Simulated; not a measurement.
Question: Name crystals whose computed values (plane-wave PAW PBEsol) fall in these windows: electron conductivity mass (mₑ) 1.2 to 1.6; HSE06 gap (eV) 4.4 to 6.0.

Answer: 

```tsv
crystal	electron conductivity mass (mₑ)	HSE06 gap (eV)
ZrO2, P2_1/c (Zr on 4e, O on 4e, O on 4e)	1.4	5.21
La2O3, La2O3 or Ni2Al3 type	1.3	5.29
ZrO2, Pnma (Zr on 4c, O on 4c, O on 4c)	1.6	5.86
LiNbO3, R3c (Li on 6a, Nb on 6a, O on 18b)	1.3	4.98
```
Others may fit too.

Not the usual ambient phase: ZrO2, Pnma (Zr on 4c, O on 4c, O on 4c). All cells were relaxed under the symmetry of their starts (and spin orders); stability against distortions was not tested throughout. Rows with no word on spin ran without spin polarisation. Spin–orbit coupling is left out wherever it is not named.

Potentials: the later of the program's two PAW sets.
